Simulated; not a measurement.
Crystals of one structure type (zinc blende) and one family of elements, relaxed and computed with LDA in a plane-wave PAW code.

| crystal | V (Å³/atom) | gap (eV) |
|---|---|---|
| AlN | 10.23 | 3.25 |
| GaN | 11.06 | 1.96 |
| BiB | 19.80 | 0.58 |
| AlP | 20.05 | ? |

### Question
Fit a straight line to E_g against V and predict the withheld value.

### Answer
Least squares on the 3 shown rows: E_g = -0.229 × V + (5.067), with a scatter of 0.45. For AlP this gives 0.48. The run itself gave 1.42, further from the line than the scatter. That doesn't make AlP an exception: three points, with BiB alone at large volume, are too few to fix a trend. Volume alone doesn't set the gap either, as BiB and AlP have nearly the same volume but very different gaps.

Constructed cells (a structure type filled with these elements, in neither database checked): BiB, zinc blende. All cells were relaxed under the symmetry of their starts (and spin orders); stability against distortions was not tested throughout. Spin–orbit coupling is left out wherever it is not named.

Potentials: the later of the program's two PAW sets.
